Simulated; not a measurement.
K2S:
```
CELL_PARAMETERS angstrom
      5.12608     0.00000     0.00000
     -2.56304     4.43932     0.00000
      0.00000     0.00000     6.78477
ATOMIC_POSITIONS crystal
  S  0.33333 0.66667 0.25000
  S  0.66667 0.33333 0.75000
  K  0.00000 0.00000 0.00000
  K  0.00000 0.00000 0.50000
  K  0.66667 0.33333 0.25000
  K  0.33333 0.66667 0.75000
```

Tensor components refer to the Cartesian frame of this cell.

Question: Give the high-frequency dielectric tensor and the Born effective charge tensors of the independent atoms from DFPT, LDA in a plane-wave PAW code.

Answer: 
ε∞:
```
3.88  0.00  0.00
0.00  3.88  0.00
0.00  0.00  3.78
```
Z* of atom 1 (S), rows: field, columns: displacement, in e:
```
-2.13   0.00   0.00
 0.00  -2.13   0.00
 0.00   0.00  -2.06
```
Z* of atom 3 (K), rows: field, columns: displacement, in e:
```
1.22  0.00  0.00
0.00  1.22  0.00
0.00  0.00  0.98
```
Z* of atom 5 (K), rows: field, columns: displacement, in e:
```
0.90  0.00  0.00
0.00  0.90  0.00
0.00  0.00  1.08
```

Space group P6_3/mmc. The workflow started from an entry of the Crystallography Open Database (COD), which files this formula under 2 space groups. Its standing as an ambient phase is unchecked. The LDA relaxation kept the symmetry of its start; phonons on a q-mesh show weakly imaginary modes. The volume moved by -35 % from the start of the relaxation. The volume fell by over 15 % from the filed cell, which may lack light atoms or belong to other conditions.

Potentials: the later of the program's two PAW sets.
